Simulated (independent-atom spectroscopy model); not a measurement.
Gd₂Se₃: calculated X-ray and electron spectroscopy data

Density 7.245 g/cm³ (from a DFT-relaxed cell); formula mass 551 g/mol; mass fractions Gd 57.0 %, Se 43.0 %.

**Photoelectron survey.** Peak areas are calculated for a homogeneous solid (computed cross sections, dipole angular factors, TPP-2M paths, tabulated binding energies of the elements, no chemical shifts). The TPP-2M gap parameter is set to 0, which shortens the paths if the solid is an insulator. At this photon energy non-dipole terms are ignored and TPP-2M is extrapolated. Listed are full shells bound by more than 14 eV, with kinetic energy above 150 eV and area above 1 % of the strongest (a doublet is listed only if both partners pass the cuts on binding and kinetic energy, and then whole if its stronger partner passes 1 %); Auger lines and the 2s levels of N, O and F are left out, and shallow levels are bands in real solids.

Conditions: photon energy 5414.7 eV, 54.7° between source and analyser.

Peaks as binding energy (eV) (assignment, relative intensity): 20.0 (Gd 5p, 6.3), 36.0 (Gd 5s, 2.6), 54.6 (Se 3d5/2, 1.6), 55.5 (Se 3d3/2, 1.1), 142.6 (Gd 4d, 29.9), 160.7 (Se 3p3/2, 14.3), 166.5 (Se 3p1/2, 7.8), 229.6 (Se 3s, 15.2), 271.0 (Gd 4p3/2, 27.2), 286.0 (Gd 4p1/2, 15.1), 378.6 (Gd 4s, 14.0), 1189.6 (Gd 3d5/2, 80.2), 1221.9 (Gd 3d3/2, 58.1), 1433.9 (Se 2p3/2, 87.6), 1474.3 (Se 2p1/2, 47.3), 1544.0 (Gd 3p3/2, 100.0), 1652.0 (Se 2s, 72.7), 1688.0 (Gd 3p1/2, 53.0), 1881.0 (Gd 3s, 41.0).

**Photon attenuation.** Mixture-rule values, computed from tabulated elemental coefficients (Elam et al. 2002): photoabsorption, coherent and incoherent scattering.

```csv
hν (keV),μ/ρ (cm²/g),half-value layer (mm),photo (%),coherent (%),incoherent (%)
2.62,1688,0.000567,99.6,0.4,0.0
8.048,263.0,0.00364,98.7,1.3,0.0
10,172.6,0.00554,98.4,1.6,0.0
10.7,144.4,0.00663,98.2,1.8,0.0
40,7.033,0.136,91.8,6.7,1.5
100,2.043,0.468,89.5,5.1,5.4
140.5,0.8698,1.10,81.3,6.6,12.1
150,0.7436,1.29,79.2,6.8,14.0
356,0.1462,6.54,37.3,7.0,55.7
```

**Electron-excited X-ray lines.** Simulated for a thin foil from relativistic binary-encounter-Bethe cross sections with tabulated yields, Coster-Kronig feeding and branching; no absorption or detector response. Only a fixed set of main lines is modelled (Kα, Kβ; from Sc Lℓ, Lη, Lα, Lβ1-4,6,15, Lγ1-3; from Gd Mα and Mβ, which are rough), and Siegbahn partners within 80 eV are merged at their weighted mean. Lines under 0.5 % are left out.

Conditions: 200 keV beam, spectrum up to 40 keV.

```tsv
energy (keV)	assignment	relative intensity
1.185	Gd Mα1,2	36.1
1.204	Se Lℓ	4.5
1.217	Gd Mβ	14.4
1.245	Se Lη	1.7
1.379	Se Lα1,2	100.0
1.419	Se Lβ1	42.8
1.490	Se Lβ3,4	5.9
5.362	Gd Lℓ	2.6
6.050	Gd Lη	0.76
6.054	Gd Lα1,2	62.4
6.687	Gd Lβ4	5.4
6.713	Gd Lβ1	28.0
6.832	Gd Lβ3	7.7
6.867	Gd Lβ6	0.60
7.102	Gd Lβ2,15	10.6
7.790	Gd Lγ1	4.9
8.098	Gd Lγ2,3	3.2
11.208	Se Kα1,2	75.6
12.494	Se Kβ1,3	11.3
12.652	Se Kβ2	0.62
```

**X-ray optical constants.** With n = 1 − δ + iβ, δ and β are computed by summing Henke factors over the formula unit; they are rough near edges. The attenuation length counts photoabsorption alone, and no critical angle is given where β exceeds 0.3 δ.

```csv
hν (eV),δ,β,attenuation length (μm),critical angle (°)
183.3,1.254e-02,1.311e-02,0.0411,–
676.8,1.658e-03,5.277e-04,0.276,–
757,1.327e-03,3.837e-04,0.340,2.95
864,1.003e-03,2.594e-04,0.440,2.57
2180,2.382e-04,9.169e-05,0.494,–
2730,1.599e-04,4.207e-05,0.859,1.02
2984.3,1.349e-04,3.080e-05,1.07,0.941
9251.7,1.400e-05,1.719e-06,6.20,0.303
12398.4,7.768e-06,5.974e-07,13.3,0.226
22162.9,2.560e-06,1.136e-07,39.2,0.130
```

The total electron density is 1.82 per Å³.
